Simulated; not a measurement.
ZrSi₂ (C49 type, space group Cmcm)

```yaml
crystal:
  lattice:
    - [1.84445, -7.43130, 0.00000]
    - [1.84445, 7.43130, 0.00000]
    - [0.00000, 0.00000, 3.66690]
  atoms:
    - { symbol: Si, position: [0.94829, 0.05171, 0.75000] }
    - { symbol: Si, position: [0.05171, 0.94829, 0.25000] }
    - { symbol: Si, position: [0.24980, 0.75020, 0.75000] }
    - { symbol: Si, position: [0.75020, 0.24980, 0.25000] }
    - { symbol: Zr, position: [0.60586, 0.39414, 0.75000] }
    - { symbol: Zr, position: [0.39414, 0.60586, 0.25000] }
```

Scan: atom 2 (Si, nearest neighbour Si at 2.392 Å; its periodic images, 3.7 Å or more away, move with it) is displaced along Cartesian x, direction (1.000, 0.000, 0.000) in Cartesian axes, by s. The other atoms stay.

These are r2SCAN (plane waves to 500 eV, PAW, scalar-relativistic) values and carry that method's errors. k mesh 11×11×10 (Γ-centred), Fermi-Dirac smearing 0.05 eV. Energies are smeared free energies. With partly filled bands, energies and forces of such displacements shift with the k mesh and the smearing. Relaxed ZrSi2 has the space group of a phase filed in the COD or a table of measured cells, and wasn't matched to it further. The PAW data are the program's earlier set. ZrSi2 is run without spin polarisation. ZrSi2 was relaxed with its symmetry unable to fall. The zero of ΔE is the undisplaced structure. The last digit holds for this mesh only.

```
s (Å)   ΔE (meV/cell)
------  -------------
-0.720         2318.8
-0.576         1507.4
-0.432       withheld
-0.288          383.3
-0.144           96.0
0.000             0.0
0.144            96.0
0.288           383.3
0.432        withheld
0.576          1507.4
0.720          2318.8
```

Fit an even polynomial form (powers 2, 4, 6) to the given rows and predict ΔE at s = 0.432.

Least squares on the 9 given rows: ΔE = (4642)·s² + (-245.4)·s⁴ + (-155.4)·s⁶, in meV/cell with s in Å; root-mean-square residual 0.08 meV/cell. At 0.432 the fit gives 856.8 meV/cell; the calculation gives 857.1 meV/cell, so the interpolation is off by -0.3 (-0.0 %). The quadratic term alone would give 866.3 meV/cell.

(For displaced atoms, the force is minus the slope of the energy, and its curvature is a force constant, which sets phonon frequencies.)
